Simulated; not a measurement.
Li:
```
CELL_PARAMETERS angstrom
      5.57808     0.00000     0.00000
      0.00000     7.77760     0.00000
      0.00000     0.00000     2.91714
ATOMIC_POSITIONS crystal
  Li 0.00000 0.00000 0.50000
  Li 0.50000 0.00000 0.50000
  Li 0.75000 0.32138 0.82122
  Li 0.25000 0.67862 0.17878
  Li 0.25000 0.32138 0.17878
  Li 0.75000 0.67862 0.82122
```

Relaxed with r²SCAN. Special points in fractions of this cell's reciprocal vectors: Γ (0.000, 0.000, 0.000); X (0.500, 0.000, 0.000); S (0.500, 0.500, 0.000); Y (0.000, 0.500, 0.000); Z (0.000, 0.000, 0.500); U (0.500, 0.000, 0.500); R (0.500, 0.500, 0.500); T (0.000, 0.500, 0.500).

Question: List the band energies nearest the Fermi level at these points for r²SCAN (plane waves, PAW).

Answer: In eV from the Fermi level; about four levels below and three above (degenerate sets whole), none deeper than 8.9 eV; points with the same levels are listed once.

```tsv
k	below	above
Γ	-3.82 -1.80 -1.77 -0.21	0.09 1.34 2.74
X	-0.77 -0.77 -0.73 -0.73	5.20 5.20 5.97 5.97
S	-2.36 -2.36 -2.23 -2.23	1.11 1.11 3.01 3.01
Y	-3.36 -3.24 -0.15 -0.10	0.12 1.00 2.47
Z	-0.41 -0.21	1.31 1.63 2.64
U	–	0.20 0.20 1.42 1.42
R	–	0.59 0.59 0.85 0.85
T	-0.24 -0.07	0.87 0.92 3.33
```

Space group Pmma. The workflow started from a Materials Project entry (that database holds measured and hypothetical structures alike); the Crystallography Open Database copy checked does not list it. It is not the phase usual at ambient conditions (space group No. 229). The r²SCAN relaxation kept the symmetry of its start. At this level the phase is dynamically unstable (imaginary phonons).

Potentials: the earlier of the program's two PAW sets. The files were generated under PBE; for other functionals the program regenerates the frozen cores, and for LDA and PBEsol the local potential too.
